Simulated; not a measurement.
**LiIn: computed property card**

LiIn:
```cif
data_In2Li2
_chemical_formula_sum 'Li2 In2'
_space_group_name_H-M_alt 'P 1'
_space_group_IT_number 1
_cell_length_a 4.88091
_cell_length_b 4.88091
_cell_length_c 4.88091
_cell_angle_alpha 60.000
_cell_angle_beta 60.000
_cell_angle_gamma 60.000
loop_
_space_group_symop_operation_xyz
  'x, y, z'
loop_
_atom_site_label
_atom_site_type_symbol
_atom_site_fract_x
_atom_site_fract_y
_atom_site_fract_z
_atom_site_occupancy
Li1 Li 0.50000 0.50000 0.50000 1
Li2 Li 0.75000 0.75000 0.75000 1
In1 In 0.00000 0.00000 0.00000 1
In2 In 0.25000 0.25000 0.25000 1
```

Space group Fd-3m (No. 227); conventional cell a = 6.903 Å, b = 6.903 Å, c = 6.903 Å, α = 90.00°, β = 90.00°, γ = 90.00°.

Method: PBE in a plane-wave PAW code. The cell and atoms are relaxed at this level. Other levels are named where they apply.

### Cell and energy

| Quantity | Value |
|---|---|
| Volume per atom | 20.56 Å³ |
| Density | 4.92 g/cm³ |
| Formation energy from the elements (no fitted shifts) | -0.27 eV/atom |

### Electronic structure

| Item | Result |
|---|---|
| Electronic character | metallic (no gap) |
| Density of states at the Fermi level | 0.18 states/eV per atom (mean over ±0.08 eV) |
| Gap with spin–orbit coupling | none (metallic) |

### Mechanics

| Quantity | Value |
|---|---|
| Bulk modulus (Birch–Murnaghan fit) | 33.0 GPa |
| Pressure derivative B′ | 4.7 |
| Elastic constants (relaxed ions, GPa) | C11 = 34.4, C12 = 32.0, C44 = 23.9 |
| Mechanical stability | stable (all eigenvalues of C positive) |

### Phonons

| Item | Result |
|---|---|
| Highest zone-centre frequency | 260 cm⁻¹ |
| Zone-centre stability | no imaginary mode at Γ |

### Charges

| Property | Value |
|---|---|
| Bader charges | Li +0.84, In -0.84 e |

The workflow started from a Materials Project entry (that database holds measured and hypothetical structures alike); the Crystallography Open Database files this formula in space group No. 227, but the cells were not matched. Its standing as an ambient phase is unchecked. The PBE relaxation kept the symmetry of its start. As this level gives no gap, shear constants depend on the k-mesh and smearing (Fermi–Dirac, 0.1 eV here). As this level gives no gap, phonon frequencies hold no LO–TO term and depend on the k-mesh and smearing (Fermi–Dirac, 0.1 eV here). The references are the lowest solids computed at this level, not always the standard phases. Spin–orbit coupling is left out wherever it is not named.

Potentials: the later of the program's two PAW sets.
